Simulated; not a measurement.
With PBE+D3(BJ) (plane waves, PAW), O in the α-O2 structure (C2/m) relaxes to a = 6.270 Å, b = 3.599 Å, c = 4.031 Å, β = 114.4°.

The Kohn–Sham gap is 1.65 eV (direct). The magnetic state found is ferromagnetic. The net moment is 1.00 μB per atom.

Symmetry was held in the PBE+D3(BJ) relaxation. Magnetic state: ferromagnetic, chosen from 5 collinear starts compared on coarse meshes (ties went to the first, and starts can fall back to one state), not a proven ground state. Textbook magnetic order: antiferromagnetic. The substance is a gas or liquid at ambient conditions; this is its low-temperature solid. The volume moved by 19 % from the start of the relaxation. No Hubbard U is applied.

Potentials: the later of the program's two PAW sets.
